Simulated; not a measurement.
Notes on TiTe

```yaml
crystal:
  lattice:
    - [0.00000, 2.98554, 2.98554]
    - [2.98554, 0.00000, 2.98554]
    - [2.98554, 2.98554, 0.00000]
  atoms:
    - { symbol: Ti, position: [0.00000, 0.00000, 0.00000] }
    - { symbol: Te, position: [0.50000, 0.50000, 0.50000] }
```

Method: r2SCAN, with U = 7.36 eV and J = 0.84 eV on Ti d (all-electron-ortho-atomic projectors), no spin polarisation; PAW, plane waves to 500 eV, 10×10×10 Γ-centred mesh, gaussian occupations (width 0.2863 eV), atoms fixed.

Task: Which element gives electrons and which takes them?

Result: Bader charges in e: Ti +1.48, Te -1.48. In the mean Ti gives up most and Te takes most.

Task: What do density and ELF say about some of the short contacts?

Result: Ti–Te at 2.99 Å: least valence density 0.17 e/Å³ and ELF 0.06 there. These are pseudo-fields; inside the PAW spheres they differ from the all-electron ones.

Task: Is the cell too large or too small?

Result: The pressure is -3.0 GPa (compression positive), so with the atoms held at these fractions the cell would first shrink.

Task: What happens at the Fermi level?

Result: It is a metal, with about 3.9 states/eV a cell as the mean within 0.25 eV of the Fermi level, mostly Ti d (92 %).

Origin: a known structure type with other elements, at an estimated volume, so it need not be a known compound. Caveats: many states at the Fermi level without spin polarisation, so a magnetic state may lie lower; a Hubbard term without moments, so a magnetic state may lie lower; wide smearing.

The run behind this (2 atoms in its input) took 21 s of wall time on one thread (processor not recorded). The program was a development build.
